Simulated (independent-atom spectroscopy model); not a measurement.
# Neutron scattering length density of TaBiO₄

Material: TaBiO₄, density 9.052 g/cm³ (from a cell in the Crystallography Open Database). Computed from tabulated neutron scattering lengths and cross sections; absorption goes as the wavelength, and magnetic scattering is left out.

Input settings:

```yaml
task: "neutron"
elements: ["Ta", "Bi", "O"]
counts: [1, 1, 4]
density: 9.052   # g/cm^3
wavelength: 1.54   # A
hydrogen: "none present"
```

Wavelength 1.54 Å.

| Quantity | Value |
| --- | --- |
| Scattering length density | 4.64 × 10⁻⁶ Å⁻² |
| Critical q | 0.0153 Å⁻¹ |
| Absorption coefficient | 0.212 cm⁻¹ |
| Incoherent coefficient | 0.000221 cm⁻¹ |
| N × coherent cross section (no crystal structure) | 0.385 cm⁻¹ |
| 1/e length, absorption and incoherent | 47.1 mm |
| X-ray scattering length density at Cu Kα (rₑNΣf₁, Henke) | 60.6 × 10⁻⁶ Å⁻² |
